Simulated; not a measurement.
The relaxed structure here is a generated cell of TaS2: the first start was made by placing the elements on the sites of a structure type, and the end was not matched to a known phase here, so it may be hypothetical. Known forms of TaS2 include space group No. 164.

The end point of a relaxation of TaS₂. Space group I4₁/amd (No. 141); the start was of anatase type, and the end was not matched to a structure type. Level of theory: PBEsol (plane waves to 420 eV, PAW, scalar-relativistic).

```xyz
6
Lattice="-2.4027 2.4027 4.7985 2.4027 -2.4027 4.7985 2.4027 2.4027 -4.7985" Properties=species:S:1:pos:R:3 pbc="T T T"
Ta     0.0000     0.0000     4.7985
Ta     2.4027     0.0000     2.3992
S      0.0000     0.0000     2.3072
S      0.0000     2.4027     4.7064
S      0.0000     2.4027     0.0921
S      0.0000     0.0000     7.2897
```

```yaml
volume_per_atom: 18.47 Å³
band_gap: zero (metallic)
Density of states at the Fermi level: about 0.37 states/eV/atom (0.05 eV Fermi–Dirac broadening, 14×14×14 k-mesh)
shortest_distances: S–Ta 2.40 Å; S–S 3.27 Å; Ta–Ta 3.40 Å
k-mesh: 14×14×14
```

Band energies at high-symmetry points (eV from the Fermi level; labels of this space group; no spin-orbit coupling), from −5 eV up to 1.0 eV:

```tsv
point	energies
Γ	-4.63 -4.63 -4.61 -4.61 -4.34 -4.14 -2.44 -2.44 -1.75 -0.76 -0.68 -0.68 -0.32 -0.32 0.20
X	-4.06 -4.06 -3.42 -3.42 -0.86 -0.86
P	-4.69 -4.69 -2.76 -2.76 -0.93 -0.93
N	-4.77 -4.74 -4.22 -4.02 -3.68 -3.52 -2.87 -1.61 -1.30 -0.68
M	-4.71 -4.71 -2.85 -2.85 -2.77 -2.77 -2.44 -2.44 -1.80 -1.80 -1.05 -1.05 -0.89 -0.89
S	-4.94 -4.80 -4.07 -3.75 -3.63 -2.44 -2.40 -2.31 -1.92 -1.36 0.74
S0	-4.94 -4.80 -4.07 -3.75 -3.63 -2.44 -2.40 -2.31 -1.92 -1.36 0.74
R	-3.94 -3.94 -3.40 -3.40 -1.14 -1.14 0.94 0.94
```

The run was done without spin polarisation, so magnetic states were not tried.

The run could not lose the symmetry of its start: the end is stationary, and may be a saddle point rather than a minimum.
